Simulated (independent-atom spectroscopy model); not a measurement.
X-ray fluorescence of SnH₈N₂Cl₆

Material: SnH₈N₂Cl₆, density 2.449 g/cm³ (from a DFT-relaxed cell). Simulated primary fluorescence of a thick homogeneous sample (Sherman equation, xraylib cascade cross sections); no secondary enhancement or detector response. Only a fixed set of main lines is modelled (Kα, Kβ; from Sc Lℓ, Lη, Lα, Lβ1-4,6,15, Lγ1-3; from Gd Mα and Mβ, which are rough), and Siegbahn partners within 80 eV are merged at their weighted mean. Lines under 1 keV or 0.3 % are left out.

Conditions: 8.048 keV photons, incidence 30°, take-off 60° from the surface.

```
energy (keV)  assignment  relative intensity  depth (μm)
       2.622    Cl Kα1,2               100.0         5.3
       2.816    Cl Kβ1,3                 9.0         6.0
       3.045       Sn Lℓ                0.85         2.8
       3.272       Sn Lη                0.38         3.2
       3.443    Sn Lα1,2                28.7         3.5
       3.663      Sn Lβ1                16.3         4.0
       3.734    Sn Lβ3,4                 7.4         4.1
       3.905   Sn Lβ2,15                 4.4         4.5
       4.132      Sn Lγ1                 2.0         3.9
       4.376    Sn Lγ2,3                 1.4         3.9
```

The depth is the 1/e sampling depth of each line in this geometry.

Q: How do the shares of the listed intensity compare with the atomic fractions?

A: Cl: 64.0 % of the intensity, 35.3 % of the atoms; Sn: 36.0 % of the intensity, 5.9 % of the atoms. Excitation, fluorescence yield and absorption in the matrix differ from line to line. No peak is listed for H, N (not excited, outside the range or under the cut).
